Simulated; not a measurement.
AlCu (space group C2/m)

Space group C2/m (No. 12); a = 11.9388 Å, b = 4.0618 Å, c = 6.8407 Å, α = 90.00°, β = 124.86°, γ = 90.00°

```csv
atom,site,symmetry,x,y,z
Al,2d,2/m,0.0000,0.5000,0.5000
Al,4i,m,0.1554,0.0000,0.4600
Al,4i,m,0.1223,0.5000,0.0051
Cu,2a,2/m,0.0000,0.0000,0.0000
Cu,4i,m,0.2580,0.0000,0.2390
Cu,4i,m,0.1095,0.0000,0.7728
```
(The calculation used a cell of 10 atoms; values per cell refer to that cell.)

Equation-of-state scan: isotropic scaling of the cell above, V₀ being its volume. The atoms relax within the cell's symmetry.

All values below come from PBEsol (plane waves to 420 eV, PAW, scalar-relativistic). k mesh 12×7×7 (Γ-centred), Fermi-Dirac smearing 0.05 eV. E stands for the smeared free energy. AlCu is run without spin polarisation. AlCu was relaxed with its symmetry unable to fall. The relaxation of AlCu began in P-1 and ended in this group. The zero of ΔE is the relaxed starting cell.

Problem. Estimate the ΔE (meV/atom) for V/V₀ = 0.964, 0.976, 1.012, 1.048, 1.060.

Solution. 
```
V/V₀   ΔE (meV/atom)
-----  -------------
0.964              7
0.976              3
1.012              1
1.048             11
1.060             17
```

(A scan under strain: stresses follow from slopes of the energy per volume, elastic moduli from its curvatures.)
